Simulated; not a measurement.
**KAs4BrO6: reading a single point**

```xyz
12
Lattice="7.2080 -0.0829 0.2625 1.2095 5.4886 -0.6020 -1.0046 -0.7002 5.7250" Properties=species:S:1:pos:R:3 pbc="T T T"
O     6.0308    1.2008    5.4124
O     1.5766    3.7303    2.2433
O     6.5213    2.4112    3.7954
O     5.0424    0.6385    2.3309
O     4.5321    4.9676    1.2256
O     3.9212    0.5543    0.1497
K     3.4995    2.5121    4.2903
Br    6.0258    4.8133    3.8073
As    6.6688    3.7456    1.2565
As    1.9871    1.9874    0.5791
As    0.7820    0.5369    3.5696
As    1.9307    4.9307    0.0865
```

Single point with r2SCAN, no spin polarisation. Cutoff 500 eV, PAW datasets, 3×4×3 (shifted by 0.5, 0.5, 0.5 steps) k mesh, fermi-dirac filling (width 0.1 eV).

**Question.** Is it stable against the elements?

**Answer.** 0.76 eV an atom against the elements' usual phases (free molecules for gases, crystals otherwise, with no correction for O₂ or N₂), so at this geometry it isn't bound against them. Relaxing would lower it.

**Question.** What happens at the Fermi level?

**Answer.** It is a metal on this mesh, though the bands barely overlap, with about 8.6 states/eV a cell as the mean within 0.25 eV of the Fermi level, mostly O p (65 %) and As p (22 %).

**Question.** Is the cell too large or too small?

**Answer.** The pressure is -11.9 GPa (compression positive), so with the atoms held at these fractions the cell would first shrink; the forces are large, so a full relaxation may end otherwise. The principal stresses -17.2, -10.4, -8.2 GPa differ, so its shape would change too.

**Question.** Which atom feels the largest force, and which way?

**Answer.** The largest is on O1: 2.41 eV/Å, components (1.45, 1.67, 0.97). It makes 77° with the line to a nearest neighbour, O3 at 2.08 Å.

**Question.** What do density and ELF say about some of the short contacts?

**Answer.** O–O at 2.08 Å: least valence density 0.39 e/Å³ and ELF 0.20 there. O–As at 2.44 Å: least valence density 0.31 e/Å³ and ELF 0.32 there. O–Br at 2.45 Å: least valence density 0.30 e/Å³ and ELF 0.16 there. These are pseudo-fields; inside the PAW spheres they differ from the all-electron ones.

Origin: a disordered cell, so it need not be a known compound. Caveats: many states at the Fermi level without spin polarisation, so a magnetic state may lie lower; the k mesh is coarse if the cell is a metal; atoms or cell far from equilibrium.

Run time: the run behind this (12 atoms in its input) took 87 s of wall time on 2 threads (processor not recorded). The program was a development build.
